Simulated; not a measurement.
**NaAg3: what symmetry allows forces and stress to be**

```yaml
crystal:
  lattice:
    - [4.37632, 0.00000, 0.00000]
    - [0.00000, 4.35340, -0.05781]
    - [0.00000, -0.05781, 4.23753]
  atoms:
    - { symbol: Na, position: [0.99935, 0.00000, 0.00000] }
    - { symbol: Ag, position: [0.98869, 0.50000, 0.50000] }
    - { symbol: Ag, position: [0.50620, 0.00000, 0.50000] }
    - { symbol: Ag, position: [0.50575, 0.50000, 0.00000] }
```

The calculation used DFT PBE, scalar-relativistic, plane waves, PAW.

Plane waves to 420 eV, a k mesh through Γ of 8×8×10 on the computed 4-atom cell and Gaussian smearing (0.10 eV); no spin polarisation.

This distorted cell has space group P2, with 2 operations.

Without a calculation: in which directions can each atom feel a force?

A force must be left unchanged by every operation that keeps its atom in place, so it lies in the space that those operations leave fixed. Atoms that the group maps onto each other feel forces of one size.
| atom | site symmetry | operations at the site | equivalent to atom | allowed force (Cartesian) |
| --- | --- | --- | --- | --- |
| Na1 | 2 | 2 | 1 | along (1.00, 0.00, 0.00) |
| Ag2 | 2 | 2 | 2 | along (1.00, 0.00, 0.00) |
| Ag3 | 2 | 2 | 3 | along (1.00, 0.00, 0.00) |
| Ag4 | 2 | 2 | 4 | along (1.00, 0.00, 0.00) |

That leaves 4 independent force components of 12, tied by 1 condition that the forces sum to zero, so 3 remain. A relaxation in this cell that keeps the symmetry moves the atoms in these directions alone.

And the stress tensor?

It must be invariant under the point group, which leaves 4 independent components: xz, xy vanish.

Do the computed values obey this?

Yes. Forces (eV/Å):
```
Na1  0.087  0.000  0.000
Ag2  0.129  0.000  0.000
Ag3 -0.103  0.000  0.000
Ag4 -0.113  0.000  0.000
```

Stress (GPa, compression positive, xx yy zz yz xz xy): -2.56 -2.46 -2.22 0.62 0.00 0.00. The program imposes the same operations on density, forces and stress, so this confirms the analysis and is no independent test of the calculation.

Cost: the PBE single point behind this (4 atoms in its input) took 25 s (wall time) on one thread (processor not recorded). The program was a development build.
